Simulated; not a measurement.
hypothetical HfO2 (CdI2 type)

```yaml
crystal:
  lattice:
    - [3.25203, 0.00000, 0.00000]
    - [-1.62602, 2.81634, 0.00000]
    - [0.00000, 0.00000, 5.64833]
  atoms:
    - { symbol: Hf, position: [0.00000, 0.00000, 0.00000] }
    - { symbol: O, position: [0.33333, 0.66667, 0.17172] }
    - { symbol: O, position: [0.66667, 0.33333, 0.82828] }
```

The slice is a (0001) plane (indices of the conventional cell) through the point (0.000, 0.000, 0.000) (fractional), spanned by u = [110] and v = [1 -1 0] in vectors of this cell: u (3.25 Å) and v (5.63 Å, at 90° to u). It covers one period; positions are fractions (u, v).

Level of theory: PBE (plane waves to 420 eV, PAW, scalar-relativistic). k mesh 12×12×6. These are valence fields of a PAW run, semicore shells included where kept as valence: close to a nucleus they are smooth pseudo fields. HfO2 is run without spin polarisation. HfO2 was placed on the CdI2 prototype; in this space group it isn't among the measured cells at hand, so it is a hypothetical phase, unless it forms under other conditions; the measured cells at hand have space group No. 14 (the stable phase at ambient conditions) or 225 (the cubic high-temperature phase). HfO2 was relaxed with its symmetry unable to fall. Spin-orbit coupling is left out, though Hf is heavy.

Predict the map of the electrostatic potential energy of an electron, from the cell's mean on the slice.


```tsv
v \ u	0.00	0.12	0.25	0.38	0.50	0.62	0.75	0.88
0.86	x	<-6.0	-5.5	1.4	2.6	1.4	-5.5	<-6.0
0.71	2.2	2.5	1.0	-1.8	-3.5	-1.8	1.0	2.5
0.57	2.4	-1.6	<-6.0	x	x	x	<-6.0	-1.6
0.43	2.4	-1.6	<-6.0	x	x	x	<-6.0	-1.6
0.29	2.2	2.5	1.0	-1.8	-3.5	-1.8	1.0	2.5
0.14	x	<-6.0	-5.5	1.4	2.6	1.4	-5.5	<-6.0
0.00	x	x	x	-3.2	1.8	-3.2	x	x
```

Values: electrostatic potential energy of an electron, from the cell's mean, in eV. Points within 0.9 Å of a nucleus are blanked (x), as the pseudised field means little there. Values under -6 eV are set to -6. The zero, the cell's mean, hangs on the PAW cores.
